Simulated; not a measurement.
C:
```
CELL_PARAMETERS angstrom
      3.17859     1.83516     1.29110
     -3.17859     1.83516     1.29110
      0.00000    -3.67032     1.29110
ATOMIC_POSITIONS crystal
  C  0.99939 0.68981 0.49949
  C  0.00061 0.31019 0.50051
  C  0.49949 0.99939 0.68981
  C  0.50051 0.00061 0.31019
  C  0.68981 0.49949 0.99939
  C  0.31019 0.50051 0.00061
  C  0.69870 0.69870 0.69870
  C  0.30130 0.30130 0.30130
```

Relaxed with PBE. Special points in fractions of this cell's reciprocal vectors: Γ (0.000, 0.000, 0.000); L (0.500, 0.000, 0.000); T (0.500, -0.500, 0.500); P0 (0.249, -0.751, 0.249); P2 (0.249, 0.249, 0.249); F (0.500, -0.500, 0.000).

Q: List the band energies nearest the valence-band maximum at these points for PBE (plane waves, PAW).

A: In eV from the valence-band maximum; about four levels below and three above (degenerate sets whole), none deeper than 8.9 eV; points with the same levels are listed once.

```json
[
 {"k": "Γ", "below": "-6.01 -6.01 -1.79 -1.72 -1.72", "above": "6.37 7.63 7.63"},
 {"k": "L", "below": "-2.96 -2.43 -2.06 -1.27", "above": "3.43 4.97 6.88"},
 {"k": "T", "below": "-2.46 -2.24 0.00 0.00", "above": "5.09 6.93 7.44 7.44"},
 {"k": "P0", "below": "-4.95 -4.95 -3.09 -3.09 -2.79", "above": "4.90 5.74 5.74"},
 {"k": "F", "below": "-3.21 -3.01 -2.34 -1.70", "above": "4.42 5.31 5.76"}
]
```

Space group R-3. The start of the workflow was typed in or built on a structure type; neither database checked (COD, Materials Project) lists it. It is not the phase usual at ambient conditions (space group No. 194, 227). The cell was relaxed with PBE under the symmetry of its start; its stability against distortions is not shown here. The volume moved by -17 % from the start of the relaxation.

Potentials: the earlier of the program's two PAW sets.
